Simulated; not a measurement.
## Fe$_{3}$W: which magnetic state is lowest?

Method: DFT r2SCAN, scalar-relativistic, plane waves, PAW.

```yaml
crystal:
  lattice:
    - [3.63358, 0.00000, 0.00000]
    - [0.00000, 3.63358, 0.00000]
    - [0.00000, 0.00000, 3.63358]
  atoms:
    - { symbol: Fe, position: [0.00000, 0.50000, 0.50000] }
    - { symbol: Fe, position: [0.50000, 0.00000, 0.50000] }
    - { symbol: Fe, position: [0.50000, 0.50000, 0.00000] }
    - { symbol: W, position: [0.00000, 0.00000, 0.00000] }
```

```json
{
  "plane-wave cutoff": "500 eV",
  "Γ-centred k-mesh": "12×12×12",
  "occupation rule": "Gaussian smearing, 0.1 eV",
  "list of starting moments (μB, in atom order)": "4 4 4 1",
  "check for lower electronic states after the SCF": "off"
}
```

All runs keep this geometry, which isn't relaxed for the lowest state (largest force there 0.000 eV/Å, pressure -0.5 GPa) and needn't be a stable compound; relaxing each order would shift the differences by some 50 meV/atom, going by the pressures and a bulk modulus of about 150 GPa. Signs run over the atoms with starting moments. Spin–orbit coupling is left out, which for heavy magnetic ions can matter as much as these differences. r2SCAN tends to overstate moments in metals, so a weak moment here may be absent in the real material. Site moments are spin moments in atom-centred spheres that scale with the neighbour distance. The states are those that the runs reached from these starts; a lower one can exist.

Starts tried: no spin; ferromagnetic; ferrimagnetic in the cell, signs +++-. Which state comes out lowest, and what are the moments?

The lowest state is ferrimagnetic, reached from the start “ferromagnetic” and the start “ferrimagnetic in the cell, signs +++-”, with site moments (μB) Fe +1.70 (×3), W -0.71.

```csv
start,ends,energy above lowest (meV/atom),site moments (μB),gap on mesh (eV),P (GPa)
no spin,non-magnetic,196,none over 0.05,metal,-14.6
ferromagnetic,ferrimagnetic,0.00,"Fe +1.70 (×3), W -0.71",metal,-0.5
"ferrimagnetic in the cell, signs +++-",ferrimagnetic,0.00,"Fe +1.70 (×3), W -0.71",metal,-0.5
```

Cost: 3 runs of about 4.1 core-minutes in all, on Arm Neoverse V1 (shared hosts).